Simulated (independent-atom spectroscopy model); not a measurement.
k-ratios are calculated against notional pure-element standards by Monte Carlo with 8000 tracks; absorption is included, secondary fluorescence is not, and H to Be give no line.

Question: At 15 keV and take-off angle 40° a compound of density 9.456 g/cm³ gives the k-ratios Gd Lα 0.457, Cd Lα 0.167, Pd Lα 0.309. It holds only these elements. What is its simplest formula?

Answer: The composition follows by iterating the matrix correction: Gd₂CdPd₂, with mass fractions Gd 49.2 %, Cd 17.6 %, Pd 33.3 %. The matrix corrections, mass fraction over k-ratio, are Gd 1.08, Cd 1.05, Pd 1.08; the escaping fractions of the generated X-rays are Gd 0.94, Cd 0.82, Pd 0.78.

Run: 0.45 s of CPU time on 1 thread of Intel(R) Xeon(R) Processor @ 2.60GHz (shared host), peak memory 0.87 GiB. The time includes the standards where they had not yet been cached.
